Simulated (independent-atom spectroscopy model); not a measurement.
Angle-resolved photoemission from 12 nm CaF₂ on Si

Simulated: angle-resolved photoelectron peak ratio of a uniform film on a substrate, with effective attenuation lengths from TPP-2M inelastic mean free paths (nominal band gaps) corrected for elastic scattering by the single-scattering albedo, Dirac-Hartree-Slater cross sections, magic-angle geometry in the dipole approximation. Angles are from the surface normal. Film CaF₂ (2.95 g/cm³) on Si (2.33 g/cm³), photon energy 1486.7 eV, peaks F 1s (film) and Si 2s (substrate).

Attenuation lengths: 2.15 nm for the film peak in the film, 3.34 nm for the substrate peak in the film and 2.75 nm in the substrate.

The ratio is R = R∞·[1 − exp(−d/(L_f cos θ))]/exp(−d/(L_s cos θ)), with L_f and L_s the first two lengths and R∞ = 3.294 the ratio of the bulk signals, which holds the third.

```
emission angle (°)  film/substrate ratio
                 0                   119
                10                   126
                20                   150
                30                   208
```
